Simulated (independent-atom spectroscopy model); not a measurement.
# Electron backscattering and penetration of Er

Material: Er, density 9.105 g/cm³ (from a cell in the Crystallography Open Database). Monte Carlo simulation with 6000 electron tracks, free-atom Dirac elastic cross sections and the Joy-Luo stopping power; no straggling, secondaries or channelling.

Beam tilt 60° from the normal.

| beam (keV) | backscatter coefficient | mean exit energy / beam energy | depth holding 99 % of tracks (nm) | median deposition depth (nm) | radius holding 90 % of exits (nm) |
| --- | --- | --- | --- | --- | --- |
| 5 | 0.60 | 0.79 | 130 | 28 | 68 |
| 7 | 0.61 | 0.81 | 200 | 48 | 110 |
| 10 | 0.61 | 0.82 | 340 | 86 | 190 |

Run: 0.41 s of CPU time on 1 thread of Intel(R) Xeon(R) Processor @ 2.60GHz (shared host), peak memory 0.87 GiB.
